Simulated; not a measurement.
**How far is this CdSe from the hull?**

Computed with an electronic-structure code, DFT PBE, scalar-relativistic, plane waves, PAW. Settings: cutoff 420 eV, Γ-centred meshes spaced at most about 0.3 Å⁻¹, and about 0.25 Å⁻¹ or finer for metals (2π included), Gaussian smearing. No spin polarisation.

Formation energies are uncorrected and refer to the elements' standard structures at the same level.

These are static total energies at zero pressure. The reference form of Se is held partly by dispersion forces, which this level lacks.

The competitors are the elements and 2 reference phases of this chemical system (from databases or known types: CdSe, CdSe2), relaxed at the same level; other known phases may be missing.

The candidate was reached from: CuSn type (P6_3/mmc).

```
CELL_PARAMETERS angstrom
4.06341 0.00000 0.00000
-2.03171 3.51902 0.00000
0.00000 0.00000 6.69692
ATOMIC_POSITIONS crystal
Cd 0.00000 0.00000 0.00000
Cd 0.00000 0.00000 0.50000
Se 0.33333 0.66667 0.25000
Se 0.66667 0.33333 0.75000
```

Task: Where does it stand against these competitors?

Result: Not the lowest form: another structure of the same formula lies lower. Its formation energy is -0.460 eV/atom. The lowest competing phase at this composition is this:

```csv
phase,space group,source,share of atoms,ΔE_f (eV/atom)
CdSe,F-43m (No. 216),Materials Project,1.0000,-0.633
```

The candidate lies 173 meV/atom above this phase. The candidate matches no cell in the subsets of the Crystallography Open Database and the Materials Project at hand. It is metastable at best. Whether it is a true minimum wasn't tested by phonons. The Crystallography Open Database lists this formula in another space group (No. 186). It has the nickel arsenide type.
